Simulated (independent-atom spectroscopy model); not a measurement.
**X-ray reflectivity of GaAs / SiC**

Model calculation of the specular X-ray reflectivity by Parratt recursion with Névot-Croce roughness and Henke factors; no beam divergence or background; θ is the grazing angle of incidence, not 2θ. Photon energy 10000 eV; layers from the top.

```csv
layer,density (g/cm³),thickness (nm),roughness of its top (nm)
GaAs,4.61,3.91,0.26
SiC,3.21,substrate,0.27
```

(θ (°), log₁₀ R): (0.100, -0.01), (0.150, -0.02), (0.200, -0.04), (0.250, -0.96), (0.300, -1.39), (0.350, -1.70), (0.400, -1.95), (0.450, -2.17), (0.500, -2.37), (0.550, -2.56), (0.600, -2.75), (0.650, -2.94), (0.700, -3.12), (0.750, -3.30), (0.800, -3.47), (0.850, -3.63), (0.900, -3.77), (0.950, -3.88), (1.000, -3.97), (1.050, -4.04), (1.100, -4.09), (1.150, -4.13), (1.200, -4.17), (1.250, -4.22), (1.300, -4.27), (1.350, -4.34), (1.400, -4.41), (1.450, -4.49), (1.500, -4.59), (1.550, -4.69), (1.600, -4.80), (1.650, -4.91), (1.700, -5.02), (1.750, -5.13), (1.800, -5.22), (1.850, -5.29), (1.900, -5.34), (1.950, -5.37), (2.000, -5.39), (2.050, -5.41), (2.100, -5.43), (2.150, -5.45), (2.200, -5.49), (2.250, -5.53), (2.300, -5.59), (2.350, -5.66), (2.400, -5.73), (2.450, -5.82), (2.500, -5.91), (2.550, -6.01), (2.600, -6.11), (2.650, -6.21), (2.700, -6.29), (2.750, -6.35), (2.800, -6.40), (2.850, -6.43), (2.900, -6.44), (2.950, -6.46), (3.000, -6.48), (3.050, -6.50)

The reflectivity stays below one half from 0.25° on. Away from its ends the grid shows no minima deeper than 0.02 in log₁₀ R, and log₁₀ R is -6.5 at 3.05°.
